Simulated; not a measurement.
Rh (fcc (Cu type)), relaxed and computed with several functionals (plane waves, PAW). Much of their spread follows the volume that each gives.

```tsv
functional	V (Å³/atom)	K_Hill (GPa)
PBEsol	13.50	?
r²SCAN+D4	13.59	292
LDA	13.23	317
PBE	14.05	257
PBE+D3(BJ)	13.65	281
```

### Question
Fit a straight line to ln K against ln V and predict the withheld value.

### Answer
Least squares on the 4 shown rows: ln K = -3.52 × ln V + (14.850), with a scatter of 1 %. For PBEsol this gives 295. The run itself gave 295, within the scatter.

All cells were relaxed under the symmetry of their starts (and spin orders); stability against distortions was not tested throughout. Rows with no word on spin ran without spin polarisation. Spin–orbit coupling is left out wherever it is not named.

Potentials: the earlier of the program's two PAW sets. The files were generated under PBE; for other functionals the program regenerates the frozen cores, and for LDA and PBEsol the local potential too.

The program is a plane-wave DFT code.
